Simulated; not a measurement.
Relaxed ZrSi2 (C49 type, space group Cmcm):

```
CELL_PARAMETERS angstrom
      1.85222    -7.39608     0.00000
      1.85222     7.39608     0.00000
      0.00000     0.00000     3.67894
ATOMIC_POSITIONS crystal
  Si 0.94684 0.05316 0.75000
  Si 0.05316 0.94684 0.25000
  Si 0.24979 0.75021 0.75000
  Si 0.75021 0.24979 0.25000
  Zr 0.60537 0.39463 0.75000
  Zr 0.39463 0.60537 0.25000
```

Level of theory: PBE (plane waves to 420 eV, PAW, scalar-relativistic). k mesh 10×10×10 (Γ-centred), Fermi-Dirac smearing 0.05 eV. With partly filled bands, energies and forces of such displacements shift with the k mesh and the smearing. Relaxed ZrSi2 has the space group of a phase filed in the COD or a table of measured cells, and wasn't matched to it further. ZrSi2 is run without spin polarisation. ZrSi2 was relaxed with its symmetry unable to fall.

One atom of the cell was then moved (with its periodic images), all else fixed, and the forces (eV/Å) came out as:

```tsv
atom	Fx	Fy	Fz
Si1	0.033	0.106	0.000
Si2	-0.021	0.128	0.000
Si3	0.419	0.030	0.000
Si4	-0.677	-1.395	0.000
Zr5	0.140	0.773	0.000
Zr6	0.106	0.358	0.000
```

Which atom was moved, and by which vector (Å)?

Si4, by (0.18, 0.18, 0.00), 0.26 Å in all.

(A displaced cell: forces are minus the slopes of the energy, force constants its curvatures, and phonons follow from these.)
